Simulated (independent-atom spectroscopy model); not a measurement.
**X-ray reflectivity of La / MgO**

Model calculation of the specular X-ray reflectivity by Parratt recursion with Névot-Croce roughness and Henke factors; no beam divergence or background; θ is the grazing angle of incidence, not 2θ. Photon energy 8047.8 eV; layers from the top.

```csv
layer,density (g/cm³),thickness (nm),roughness of its top (nm)
La,5.83,19.9,0.93
MgO,3.58,substrate,0.18
```

(θ (°), log₁₀ R): (0.100, -0.05), (0.150, -0.08), (0.200, -0.13), (0.250, -0.20), (0.300, -0.39), (0.350, -0.85), (0.400, -1.47), (0.450, -1.54), (0.500, -1.87), (0.550, -2.42), (0.600, -2.41), (0.650, -2.42), (0.700, -2.79), (0.750, -3.36), (0.800, -3.15), (0.850, -3.09), (0.900, -3.44), (0.950, -4.23), (1.000, -3.88), (1.050, -3.68), (1.100, -3.94), (1.150, -4.94), (1.200, -4.71), (1.250, -4.24), (1.300, -4.37), (1.350, -5.10), (1.400, -5.69), (1.450, -4.80), (1.500, -4.76), (1.550, -5.18), (1.600, -5.89), (1.650, -5.32), (1.700, -5.14), (1.750, -5.34), (1.800, -5.74), (1.850, -5.68), (1.900, -5.49), (1.950, -5.55), (2.000, -5.77), (2.050, -5.86), (2.100, -5.78), (2.150, -5.78), (2.200, -5.89), (2.250, -5.99), (2.300, -5.99), (2.350, -5.99), (2.400, -6.05), (2.450, -6.12), (2.500, -6.16), (2.550, -6.18), (2.600, -6.22), (2.650, -6.27), (2.700, -6.31), (2.750, -6.35), (2.800, -6.38), (2.850, -6.42), (2.900, -6.46), (2.950, -6.50), (3.000, -6.53), (3.050, -6.57)

The reflectivity stays below one half from 0.3° on. Away from its ends the grid shows 7 minima deeper than 0.02 in log₁₀ R, and log₁₀ R is -6.6 at 3.05°.
